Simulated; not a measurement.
Input file of a DFT run on CmMg3 with the program:

```yaml
crystal:
  lattice:
    - [4.7420808397, 0.0, 0.0]
    - [0.0, 4.7420808397, 0.0]
    - [0.0, 0.0, 4.7420808397]
  atoms:
    - { symbol: Cm, position: [0.0, 0.0, 0.0], spin: 8.14 }
    - { symbol: Mg, position: [0.0, 0.5, 0.5] }
    - { symbol: Mg, position: [0.5, 0.5, 0.0] }
    - { symbol: Mg, position: [0.5, 0.0, 0.5] }
basis:
  ecutwfc: 420
  ecutrho_ratio: 4
kpoints:
  mp_grid: { grid: [4, 4, 4] }
hamiltonian:
  xc: pbe
  hubbard:
    sites:
      - { species: Cm, l: f, u_eff: 4.0, starting_ns: start.occupation_matrices }
    ns_hold: { iters: 6 }
scf:
  occupations: { method: gaussian, width: 0.05 }
  lower_state_search: "off"
output:
  forces: true
  stress: true
  eigenvalues: true
  populations: true
  hubbard: { sites: [{ species: Cm, l: f }] }
magnetization:
  spin_polarized: true
```

The file start.occupation_matrices holds the open shells' occupation matrices from the run at the neighbouring geometry.

This is a trial structure made by placing the elements on a prototype's sites, so it needn't be the stable form.

The output:

```
Mg: projections on atomic orbitals take those of the free atom [He] 2s2 2p6 3s2, of charge +0.00 (hamiltonian.pseudopotentials.projection_atoms); the dataset's partial waves leave at most 2.0e-8 of an orbital's norm unspanned inside its sphere
hamiltonian.hubbard.sites[].starting_ns: atoms 0 take their starting occupation matrices from start.occupation_matrices, whose run converged
Pseudopotentials: kind: paw
Pseudopotential: Cm, paw, valence charge 18, recommended cutoff 420 eV (normal), Cm.paw
Pseudopotential: Mg, paw, valence charge 10, recommended cutoff 420 eV (normal), Mg.paw
Crystal: 4 atoms, lattice volume = 106.637 Å³
Basis set: ecut = 420 eV, 2103 PW (Γ), exchange–correlation on 64×64×64 points (8 copies of the dense FFT grid, shifted against one another)
Bands: 34, of which v1, the nominal top of the filled ones, is band 24 counted from 1 (23 counted from 0)
Symmetry: 48 space group operations
Space group: Pm-3m (ITA 221), of the structure as read, at distance tolerance 4.7e-5 Å
Magnetic group: BNS 221.92 (UNI 1594), of the structure as read, at distance tolerance 4.7e-5 Å
k-points: 10 of 64
Initial density: superposition of atomic densities (chi_scale 0.1, normalization cell)
Starting moments: Σ|m| = 8.14 μB on 1 of 4 sites
Initial wavefunctions: pseudopotential atomic-orbital guess
Functional: x = pbe(κ = 0.804, μ = 0.21951), c = pbe(β = 0.06672)
iter 1 solved again at ethr=1.16e-3 eV; its pass at ethr=3.10e-3 eV (dr2=5.56e-1 eV) is discarded
```

SCF trace (energy estimate counted from the last row):
| iteration | ΔE (eV) | density residual (eV) | M (μB) |
| --- | --- | --- | --- |
| 1 | 1.048 | 5.54e-1 | 8.875 |
| 2 | 3.121 | 3.32e-1 | 8.851 |
| 3 | 1.403 | 4.99e-2 | 8.764 |
| 4 | 0.846 | 1.65e-2 | 8.728 |
| 5 | 0.397 | 1.69e-3 | 8.703 |
| 6 | 0.189 | 1.77e-3 | 8.702 |
| 7 | 0.093 | 3.59e-5 | 8.698 |
| 8 | 0.044 | 2.73e-5 | 8.691 |
| 9 | 0.022 | 1.40e-5 | 8.688 |
| 10 | 0.011 | 1.05e-5 | 8.686 |
| 11 | 9.0e-06 | 8.71e-6 | 8.679 |
| 12 | 2.0e-06 | 1.31e-6 | 8.677 |
| 13 | 1.0e-06 | 4.20e-7 | 8.675 |
| 14 | 1.0e-06 | 1.07e-7 | 8.674 |
| 15 | 0.000 | 1.35e-8 | 8.673 |

```
SCF 1 converged in 15 iterations: F = -21965.424839 eV  dr2 = 1.35e-8
SCF converged after 15 iterations
Magnetization: 8.6727 μB (28.3363 up, 19.6637 down)
Absolute magnetization: 8.7318 μB (∫|ρ↑−ρ↓|, with the PAW one-centre terms)
Per-site moments (μB) at R_I (Å): [(7.39802, 1.38318), (0.13420, 1.38318), (0.13420, 1.38318), (0.13420, 1.38318)]
Free energy (F): -21965.424839 eV
E sigma→0 (E₀):  -21965.421902 eV
Entropy (-TS):   -0.005873 eV (-1.468 meV/atom)
Fermi energy:    7.748600 eV
--- Specified on-site occupations, and those of the state reported ---
  electrons in the specified blocks: 7.0091 specified, 7.0090 found
  site 0 (l=f) ↑: largest change of an orbital's occupation 0.0000; electrons 6.9931 specified, 6.9930 found; spectral distance 0.0000
  site 0 (l=f) ↓: largest change of an orbital's occupation 0.0000; electrons 0.0160 specified, 0.0160 found; spectral distance 0.0000
--- Forces (eV/Å), atoms counted from 1 ---
  atom   1  Cm     0.00000000     0.00000000     0.00000000
  atom   2  Mg     0.00000000     0.00000000     0.00000000
  atom   3  Mg     0.00000000     0.00000000     0.00000000
  atom   4  Mg     0.00000000     0.00000000     0.00000000
--- Stress (GPa, compression-positive) ---
       -0.443200       0.000000       0.000000
        0.000000      -0.443200       0.000000
        0.000000       0.000000      -0.443200
  P = ⅓ Tr σ = -0.4432 GPa (-4.432 kbar)
--- Löwdin populations: 4 sites ---
  site symbol       q [e]    m [muB]
     0     Cm     19.5175     8.4611
     1     Mg      9.1628    -0.0386
     2     Mg      9.1628    -0.0386
     3     Mg      9.1628    -0.0386
--- Occupation matrices: 1 shell (run DFT+U table (all-electron-ortho-atomic); ε = 3.40e-4) ---
  Cm0 f_5F up     Tr n = 6.9930  λ = 0.999 0.999 0.999 0.999 0.999 0.999 0.999
  Cm0 f_5F dn     Tr n = 0.0160  λ = 0.002 0.002 0.002 0.003 0.003 0.003 0.003
```

In short (PBE+U): pressure -0.4 GPa, gap on the mesh zero (metallic), site spin moments Cm 7.40; Mg 0.13 μB.

Absolute energies hang on the potentials; compare differences alone.

For elements this heavy, spin–orbit coupling would shift levels and gaps; it isn't included here. Site moments are of spin, integrated over atomic spheres. Only parallel moments were tried, so the real magnetic order may be another. The k-mesh is coarse, so small energy differences aren't converged.

Timing: the PBE+U single point behind this (4 atoms in its input) needed 6.2 s of wall time on 2 threads (processor not recorded). The program was a development build.
